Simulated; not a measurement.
A run. Input:

Input:
```yaml
crystal:
  lattice:
    - [0.0, 2.3835846787, 2.3835846787]
    - [2.3835846787, 0.0, 2.3835846787]
    - [2.3835846787, 2.3835846787, 0.0]
  atoms:
    - { symbol: Ca, position: [0.0, 0.0, 0.0] }
    - { symbol: O, position: [0.5, 0.5, 0.5] }
kpoints:
  mp_grid: { grid: [10, 10, 10] }
basis: { xc_grid: 2 }
hamiltonian:
  xc: pbesol
  pseudopotentials: { kind: paw }
scf:
  occupations: { method: gaussian, width: 0.01 }
relax:
  f_tol: 0.002
  max_steps: 60
  cell: { stress_tol: 0.015 }
output: { eigenvalues: true }
```

Output (shortened):

```
Pseudopotential: Ca, paw, valence charge 10
Pseudopotential: O, paw, valence charge 6
Functional definition: PBEsol
Crystal: 2 atoms, lattice volume = 27.085 Å³
Basis set: ecut = 420 eV, 531 PW (Γ), exchange–correlation on 48×48×48 points (8 copies of the dense FFT grid, shifted against one another)
Bands: 12, of which v1, the nominal top of the filled ones, is band 8 counted from 1 (7 counted from 0)
Symmetry: 48 space group operations
Space group: Fm-3m (ITA 225), of the structure as read, at distance tolerance 3.0e-5 Å
k-points: 47 of 1000
SCF iter   1: F=—  HF=-2358.118435 eV  |F-HF|=—  |Δ(HF+E_count)|=         —  Δρ=1.45e-2  dr2=5.06e-2  ethr=1.77e-3  ⟨swp⟩=7.5  Hψ=4011  notcnv=0
preconditioner: auto → none
SCF iter   2: F=—  HF=-2358.112527 eV  |F-HF|=—  |Δ(HF+E_count)|=   5.91e-3  Δρ=1.17e-2  dr2=3.12e-2  ethr=3.16e-4  ⟨swp⟩=2.0  Hψ=1308  notcnv=0
SCF iter   3: F=—  HF=-2358.104937 eV  |F-HF|=—  |Δ(HF+E_count)|=   7.59e-3  Δρ=1.30e-3  dr2=4.20e-4  ethr=1.95e-4  ⟨swp⟩=2.0  Hψ=893  notcnv=0
SCF iter   4: F=—  HF=-2358.104865 eV  |F-HF|=—  |Δ(HF+E_count)|=   7.20e-5  Δρ=3.81e-4  dr2=1.36e-5  ethr=2.62e-6  ⟨swp⟩=2.0  Hψ=1069  notcnv=0
SCF iter   5: F=—  HF=-2358.104878 eV  |F-HF|=—  |Δ(HF+E_count)|=   1.24e-5  Δρ=1.59e-4  dr2=6.50e-6  ethr=8.49e-8  ⟨swp⟩=2.0  Hψ=752  notcnv=0
SCF iter   6: F=—  HF=-2358.104876 eV  |F-HF|=—  |Δ(HF+E_count)|=   1.30e-6  Δρ=4.10e-5  dr2=4.32e-7  ethr=4.06e-8  ⟨swp⟩=2.1  Hψ=693  notcnv=0
SCF iter   7: F=-2358.104876 eV  HF=-2358.104876 eV  |F-HF|=7.10e-9  |Δ(HF+E_count)|=   8.95e-8  Δρ=6.04e-6  dr2=9.24e-9  ethr=6.25e-10  ⟨swp⟩=4.0  Hψ=1686  notcnv=0
SCF 1 converged in 7 iterations: F = -2358.104876 eV  dr2 = 9.24e-9
relax step   1: F+E_penalty+E_count = -2358.10487624 eV  Δ(F+E_penalty+E_count) = +0.000e0 eV  max|allowed force component| = 0.0 eV/Å  Δτ_max = 0.0000 Å  P = -0.008 GPa  Ω = 27.085 Å³  (7 SCF iters, dr2 threshold 1.00e-7 eV, accepted)
Crystal: 2 atoms, lattice volume = 27.085 Å³
iter 1 solved again at ethr=3.57e-6 eV; its pass at ethr=3.10e-3 eV (dr2=5.72e-4 eV) is discarded
SCF iter   1: F=—  HF=-2358.104866 eV  |F-HF|=—  |Δ(HF+E_count)|=         —  Δρ=7.81e-6  dr2=1.55e-8  ethr=3.57e-6  ⟨swp⟩=2.6  Hψ=5348  notcnv=0
preconditioner: auto → none
SCF iter   2: F=—  HF=-2358.104876 eV  |F-HF|=—  |Δ(HF+E_count)|=   1.02e-5  Δρ=9.01e-6  dr2=1.94e-8  ethr=9.70e-11  ⟨swp⟩=2.8  Hψ=1091  notcnv=0
SCF iter   3: F=—  HF=-2358.104876 eV  |F-HF|=—  |Δ(HF+E_count)|=   4.68e-9  Δρ=1.20e-6  dr2=2.75e-10  ethr=9.70e-11  ⟨swp⟩=2.0  Hψ=705  notcnv=0
SCF iter   4: F=—  HF=-2358.104876 eV  |F-HF|=—  |Δ(HF+E_count)|=  5.46e-12  Δρ=9.78e-7  dr2=2.43e-10  ethr=1.72e-12  ⟨swp⟩=2.0  Hψ=940  notcnv=0
SCF iter   5: F=—  HF=-2358.104876 eV  |F-HF|=—  |Δ(HF+E_count)|=  5.59e-11  Δρ=4.40e-7  dr2=4.72e-11  ethr=1.52e-12  ⟨swp⟩=1.9  Hψ=806  notcnv=0
SCF iter   6: F=—  HF=-2358.104876 eV  |F-HF|=—  |Δ(HF+E_count)|=  1.09e-11  Δρ=1.45e-7  dr2=4.67e-12  ethr=1.00e-12  ⟨swp⟩=1.0  Hψ=564  notcnv=0
SCF iter   7: F=-2358.104876 eV  HF=-2358.104876 eV  |F-HF|=4.55e-13  |Δ(HF+E_count)|=  4.55e-13  Δρ=3.59e-8  dr2=2.49e-13  ethr=1.00e-12  ⟨swp⟩=4.7  Hψ=1829  notcnv=0
SCF 2 converged in 7 iterations: F = -2358.104876 eV  dr2 = 2.49e-13
relax step   2: F+E_penalty+E_count = -2358.10487625 eV  Δ(F+E_penalty+E_count) = -5.124e-9 eV  max|allowed force component| = 0.0 eV/Å  Δτ_max = 0.0000 Å  P = -0.008 GPa  Ω = 27.085 Å³  stress off target by 8.27e-3 GPa  SCF on the basis re-selected at this …
basis re-selected at this cell: Δ(F+E_penalty+E_count) = -5.124e-9 eV, ΔP =  0.000 GPa vs the last step
the relaxation is at rest under the 48 symmetry operations that the run kept from its start: a minimum is not shown …
SCF converged after 7 iterations
Free energy (F): -2358.104876 eV
Harris-Foulkes:  -2358.104876 eV  (|F-HF|=4.55e-13)
Internal energy: -2358.104876 eV  (E = F + TS)
E sigma→0 (E₀):  -2358.104876 eV
Fermi energy:    9.584335 eV
--- Per-component energies (eV) ---
  E_band       = -96.848108
  E_kinetic    = 455.579656
  E_local      = -877.090628  (includes V_loc(G=0)·N_el)
  E_nonlocal   = 112.866572
  E_hartree    = 289.356154
  E_xc         = -210.709344
  E_vxc        = -266.547701  (∫ρ·V_xc dr)
  E_paw        = -989.035842  (= ΣΔE_a)
  E_vpaw       = -100.370712  (= ΣTr[D̂ρ^β])
  E_aug_tail   = 0.002397  (compensation charges beyond the density's cutoff)
  E_ewald      = -1139.227923
  E_core_change = 0.154082  (= ΣΔE_core)
  E_smearing   =  0.000000  (= −TS)
  E_closure    = 0.000000  (closes the sum)
  Σ components = -2358.104876   (vs F -2358.104876, Δ=0.00e0)
  [band-id]    e_kinetic+e_local+e_nonlocal+2·e_hartree+e_vxc+e_vpaw+e_augmentation_tail = -96.848108   (vs E_band -96.848108, Δ=2.64e-7)
--- Forces (eV/Å), atoms counted from 1 ---
  atom   1  Ca     0.00000000     0.00000000     0.00000000
  atom   2  O      0.00000000     0.00000000     0.00000000
  max |Σ_I F_I| component: 0.0 eV/Å
--- Stress (GPa, compression-positive) ---
       -0.008271       0.000000       0.000000
        0.000000      -0.008271       0.000000
        0.000000       0.000000      -0.008271
  P = ⅓ Tr σ = -0.0083 GPa (-0.083 kbar)
--- Band table (eV; the first three rows and the last of 47) ---
  k-point 0: bands = ["-29.4755", "-10.3014", "-10.3014", "-10.3014", "-7.6643", "7.8121", "7.8121", "7.8121", "12.5913", "14.0786", "14.0786", "14.0786"]
  k-point 1: bands = ["-29.4643", "-10.4691", "-10.3071", "-10.3071", "-7.4913", "7.4375", "7.6658", "7.6658", "13.0586", "14.0382", "14.2574", "14.2574"]
  k-point 2: bands = ["-29.4349", "-10.8378", "-10.3218", "-10.3218", "-7.1076", "6.6382", "7.3161", "7.3161", "13.9501", "14.2246", "14.7522", "14.7522"]
  k-point 46: bands = ["-29.3205", "-10.8341", "-10.7766", "-10.7041", "-7.0133", "6.5610", "6.6367", "6.8777", "13.3238", "15.0093", "16.3790", "17.5865"]
--- Relaxed structure (1 steps of the walk, 1 accepted, 1 SCFs on fresh bases) ---
  F+E_penalty+E_count = -2358.10487625 eV   max|allowed force component| = 0.0 eV/Å   (the final SCF, on the basis selected at the relaxed cell)
  cell:  # Å, volume = 27.0846 Å³
    - [0.0, 2.3835846787, 2.3835846787]
    - [2.3835846787, 0.0, 2.3835846787]
    - [2.3835846787, 2.3835846787, 0.0]
  atoms:
    - { symbol: Ca, position: [0.0, 0.0, 0.0] }
    - { symbol: O, position: [0.5, 0.5, 0.5] }
```

Cost: roughly 2.9 core-seconds on shared cores.

Symmetry was held in the PBEsol relaxation.

Potentials: the later of the program's two PAW sets.

The program is a plane-wave DFT code.
